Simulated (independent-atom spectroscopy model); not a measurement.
Electron backscattering and penetration of Eu₈C₄I₉N₇

Material: Eu₈C₄I₉N₇, density 5.462 g/cm³ (from a DFT-relaxed cell). Monte Carlo simulation with 6000 electron tracks, free-atom Dirac elastic cross sections and the Joy-Luo stopping power; no straggling, secondaries or channelling.

Beam tilt 0° from the normal.

| beam (keV) | backscatter coefficient | mean exit energy / beam energy | depth holding 99 % of tracks (nm) | median deposition depth (nm) | radius holding 90 % of exits (nm) |
| --- | --- | --- | --- | --- | --- |
| 2 | 0.39 | 0.72 | 60 | 17 | 25 |
| 3 | 0.40 | 0.73 | 100 | 29 | 47 |
| 15 | 0.40 | 0.74 | 1100 | 330 | 590 |

Run: 0.70 s of CPU time on 1 thread of Intel(R) Xeon(R) Processor @ 2.60GHz (shared host), peak memory 0.87 GiB.
